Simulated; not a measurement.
GdN (rock salt, space group No. 225) under volume change, plane-wave PAW PBEsol, scaled uniformly.

| V (Å³/atom) | E − E(relaxed) (meV/atom) | P (GPa) |
|---|---|---|
| 13.569 | 70.3 | 18.14 |
| 14.017 | 29.6 | 11.17 |
| 14.464 | 7.0 | 5.15 |
| 14.911 | 0.0 | 0.00 |
| 15.359 | 6.3 | -4.43 |
| 15.806 | 24.2 | -8.24 |
| 16.253 | 51.8 | -11.50 |

Problem. What does a third-order Birch–Murnaghan fit give for V₀, B₀ and B′?

Solution. V₀ = 14.91 Å³/atom, B₀ = 159 GPa, B′ = 4.0.

Space group Fm-3m (rock salt). The PBEsol relaxation kept the symmetry of its start. The final state is ferromagnetic, chosen from 3 collinear starts compared on coarse meshes (ties went to the first, and starts can fall back to one state), not a proven ground state. Caveat: open 4f shells can settle in a state that is not the lowest. No Hubbard U is applied. Spin–orbit coupling is left out wherever it is not named.

Potentials: the later of the program's two PAW sets.
